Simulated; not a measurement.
The relaxed structure here is a generated cell of SnO: the first start was made by placing the elements on the sites of a structure type, and the end was not matched to a known phase here, so it may be hypothetical. Known forms of SnO include space group No. 129.

The end point of a relaxation of SnO. All values below come from PBEsol (plane waves to 420 eV, PAW, scalar-relativistic).

```xyz
8
Lattice="6.0092 0.0000 0.0000 0.0000 5.8911 0.0000 0.0000 0.0000 3.5100" Properties=species:S:1:pos:R:3 pbc="T T T"
Sn     4.5069     0.0000     0.9917
Sn     1.5023     0.0000     2.5183
Sn     3.0046     2.9456     0.0000
Sn     0.0000     2.9456     0.0000
O      3.0046     1.4579     1.7550
O      0.0000     1.4579     1.7550
O      3.0046     4.4332     1.7550
O      0.0000     4.4332     1.7550
```

Determine the symmetry and give the standard cell with its independent sites.

Space group Pmma (No. 51); a = 6.0092 Å, b = 5.8911 Å, c = 3.5100 Å, α = 90.00°, β = 90.00°, γ = 90.00°

| atom | site | symmetry | x | y | z |
|---|---|---|---|---|---|
| Sn | 2e | mm2 | 0.2500 | 0.0000 | 0.7175 |
| Sn | 2b | .2/m. | 0.0000 | 0.5000 | 0.0000 |
| O | 4h | .2. | 0.5000 | 0.2475 | 0.5000 |

Give the shortest distances between elements (the closest pairs, up to four, under 3.6 Å).

O–Sn 2.23 Å; O–O 2.92 Å; Sn–Sn 3.00 Å.

```yaml
volume_per_atom: 15.53 Å³
density: 7.20 g/cm³
band_gap: no gap (metallic)
Density of states at the Fermi level: about 0.092 states/eV/atom (0.05 eV Fermi–Dirac broadening, 8×8×13 k-mesh)
```

No spin polarisation in the result.

The run could not lose the symmetry of its start, so the end can be a saddle point.

It was reached from a disturbed copy of a P4₂/mmc (No. 131) cell, against which it lies -0.06 eV/atom.
